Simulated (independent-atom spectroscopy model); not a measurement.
**Angle-resolved photoemission from 0.54 nm LiNbO₃ on MgO**

Simulated: angle-resolved photoelectron peak ratio of a uniform film on a substrate, with effective attenuation lengths from TPP-2M inelastic mean free paths (nominal band gaps) corrected for elastic scattering by the single-scattering albedo, Dirac-Hartree-Slater cross sections, magic-angle geometry in the dipole approximation. Angles are from the surface normal. Film LiNbO₃ (4.5 g/cm³) on MgO (3.58 g/cm³), photon energy 1253.6 eV, peaks Nb 3d5/2 (film) and Mg 2s (substrate).

Attenuation lengths: 1.83 nm for the film peak in the film, 2.00 nm for the substrate peak in the film and 2.41 nm in the substrate.

The ratio is R = R∞·[1 − exp(−d/(L_f cos θ))]/exp(−d/(L_s cos θ)), with L_f and L_s the first two lengths and R∞ = 2.437 the ratio of the bulk signals, which holds the third.

```
emission angle (°)  film/substrate ratio
                 0                 0.815
                10                 0.829
                20                 0.875
                30                 0.961
                40                  1.11
                45                  1.22
                50                  1.36
                55                  1.57
```
